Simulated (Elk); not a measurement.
**Doping YHSe through the nuclear charge of Se**

In a virtual crystal each site holds one averaged atom with a fractional nuclear charge, a model of a random alloy or of doping without local disorder.

The cell is held:

```
cell (Å)
  3.8409 0.0000 0.0000
  -1.9205 3.3263 0.0000
  0.0000 0.0000 3.9155
atom  nuclear charge  fractional position
  1  39.00  0.0000 0.0000 0.0000
  2  1.00  0.3333 0.6667 0.0000
  3  34.00  0.6667 0.3333 0.5000
```

The cell is Materials Project entry mp-28797, used as a structure alone.

Level of theory: DFT with PBE, scalar-relativistic, in Elk 11.2.3 (with local patches); a Γ-centred 9×9×8 k mesh, Fermi–Dirac smearing of 0.054 eV, R·Kmax = 7.5, lmax = 8, sphere radii Y 2.58, H 1.39, Se 2.38 bohr, no spin polarisation. all-electron APW+lo with Dirac cores.

Elk's basis wasn't converged run by run; on seven test crystals its gaps without spin–orbit coupling lay within 0.04 eV of a second all-electron code.

Atom 3 changes charge, and the electrons follow. A fractional atom takes the basis of the next heavier element. The Y 3d5/2 level counts as depth below the Fermi level (valence top where gapped). N(EF) comes from the interpolated density of states, gaps from the mesh and a band path.

```tsv
charges	gap (eV)	N(EF), interpolated DOS (states/eV/atom)	sphere electrons − Z, atom 3	interstitial electrons	Y 3d5/2 (eV)
33.50 (As–Se)	0.00	0.64	-1.517	3.948	143.37
33.70 (As–Se)	0.00	0.55	-1.490	3.931	143.36
33.80 (As–Se)	0.00	0.39	?	?	143.39
34.00 (Se)	1.55	0	-1.451	3.891	144.28
host + -0.20 e on a uniform background	0.00	0.38	-1.505	3.808	143.25
```

(1) Fill in "interstitial electrons" for the row "33.80 (As–Se)".

(2) Fill in "sphere electrons − Z, atom 3" for the row "33.80 (As–Se)".

Results:

(1) 3.920.

(2) -1.475.

Timing: 5 timed runs behind this (inputs of 3 atoms) took 90 to 94 s of wall time each (median 91 s), on one thread of Arm Neoverse V2. Launch command: `OMP_NUM_THREADS=1 elk`. The machines were shared, so the times are rough.
